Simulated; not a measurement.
BaCrS2:
```
BaCrS2
1.0
    4.50381     0.00000     0.00000
    0.00000     4.50381     0.00000
    0.00000     0.00000     8.94468
Ba Cr S
2 2 4
Direct
  0.00000   0.00000   0.30736
  0.50000   0.50000   0.69263
  0.50000   0.50000   0.08733
  0.00000   0.00000   0.91265
  0.50000   0.00000   0.99998
  0.00000   0.50000   0.99998
  0.50000   0.50000   0.34878
  0.00000   0.00000   0.65120
```
The run is spin-polarised; directions of the spins, atom by atom: 0 0 ↓ ↑ 0 0 0 0.

Relaxed with PBEsol. Special points in fractions of this cell's reciprocal vectors: Γ (0.000, 0.000, 0.000); X (0.000, 0.500, 0.000); M (0.500, 0.500, 0.000); Z (0.000, 0.000, 0.500); R (0.000, 0.500, 0.500); A (0.500, 0.500, 0.500).

### Question
List the band energies nearest the valence-band maximum at these points for plane-wave PAW PBEsol.

### Answer
In eV from the valence-band maximum; about four levels below and three above (degenerate sets whole), none deeper than 8.9 eV; both spins have the same levels, as inversion swaps the two opposite Cr moments, so only ↑ is listed.

| k | below | above |
|---|---|---|
| Γ ↑ | -2.22 -2.22 -0.29 -0.29 -0.17 | 0.13 0.65 0.78 |
| X ↑ | -1.19 -1.09 -0.89 -0.46 | 0.32 0.91 1.57 |
| M ↑ | -1.57 -1.27 -1.27 -1.25 | 0.66 0.88 0.88 |
| Z ↑ | -2.25 -2.25 -0.24 -0.24 -0.01 | 0.09 0.77 1.14 |
| R ↑ | -1.20 -1.09 -0.52 -0.42 | 0.32 1.22 1.56 |
| A ↑ | -1.28 -1.23 -1.02 -1.02 | 0.92 1.19 1.19 |

Space group P4/nmm. The workflow started from an entry of the Crystallography Open Database (COD); the relaxed space group is not among those it files for this formula. COD files the formula under space group No. 59. Its standing as an ambient phase is unchecked. The PBEsol relaxation kept the symmetry of its start, as lowered by the spin order; whether a distortion lowers the energy is not shown. Spin order of the final state: antiferromagnetic, chosen from 5 collinear starts compared on coarse meshes (ties went to the first, and starts can fall back to one state), not a proven ground state. No Hubbard U is applied. Point labels and valley counts follow the cell and symmetry of the run, lower than the named group. Spin–orbit coupling is left out wherever it is not named.

Potentials: the later of the program's two PAW sets.
